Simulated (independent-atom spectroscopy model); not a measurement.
Calculated thin-foil intensities (RBEB ionisation, xraylib yields and rates) for an ideal detector. Only a fixed set of main lines is modelled (Kα, Kβ; from Sc Lℓ, Lη, Lα, Lβ1-4,6,15, Lγ1-3; from Gd Mα and Mβ, which are rough), and Siegbahn partners within 80 eV are merged at their weighted mean. Lines under 0.5 % are left out. Conditions: 300 keV beam, spectrum up to 20 keV.

Question: Which composition gives this spectrum?

```
energy (keV)  relative intensity
       2.195                82.4
       2.281                44.0
       2.622               100.0
       2.816                 8.1
       3.485                 3.7
       3.780                 1.2
       3.795                 3.8
       3.936                97.1
       4.142                 1.2
       4.221                43.8
       4.285                98.2
       4.292                18.0
       4.371                0.79
       4.508                13.6
       4.620                44.0
       4.690                17.5
       4.781                0.83
       4.803                 6.3
       4.935                15.0
       5.065                 3.9
       5.281                 6.8
       5.549                 3.9
       8.722                 2.9
       9.899                 5.8
       9.989                50.9
      10.647                0.55
      11.481                0.71
      11.561                 2.6
      11.824                20.1
      11.923                10.7
      11.992                 3.0
      13.830                 4.0
      14.158                0.67
      14.262                0.82
```

In this model the signal per atom, relative to the largest, is 1.00 for the peak at 2.195, 0.607 for the peak at 2.622, 0.589 for the peak at 3.936, 0.596 for the peak at 4.285.

A. Cs₂Hg₃I₄Cl₂
B. Cs₂Hg₃I₂Cl₂
C. Cs₂Hg₂I₃Cl₂
D. Cs₂HgI₂Cl₂

Answer: D. Assignments: 2.195 Hg Mα1,2, 2.281 Hg Mβ, 2.622 Cl Kα1,2, 2.816 Cl Kβ1,3, 3.485 I Lℓ, 3.780 I Lη, 3.795 Cs Lℓ, 3.936 I Lα1,2, 4.142 Cs Lη, 4.221 I Lβ1, 4.285 Cs Lα1,2, 4.292 I Lβ3,4, 4.371 I Lβ6, 4.508 I Lβ2,15, 4.620 Cs Lβ1, 4.690 Cs Lβ3,4, 4.781 Cs Lβ6, 4.803 I Lγ1, 4.935 Cs Lβ2,15, 5.065 I Lγ2,3, 5.281 Cs Lγ1, 5.549 Cs Lγ2,3, 8.722 Hg Lℓ, 9.899 Hg Lα2, 9.989 Hg Lα1, 10.647 Hg Lη, 11.481 Hg Lβ6, 11.561 Hg Lβ4, 11.824 Hg Lβ1, 11.923 Hg Lβ2,15, 11.992 Hg Lβ3, 13.830 Hg Lγ1, 14.158 Hg Lγ2, 14.262 Hg Lγ3. Intensity over signal per atom gives Hg 82.4/1.00 ≈ 82, Cl 100.0/0.607 ≈ 160, I 97.1/0.589 ≈ 160, Cs 98.2/0.596 ≈ 160, in the ratio 1 : 2 : 2 : 2.
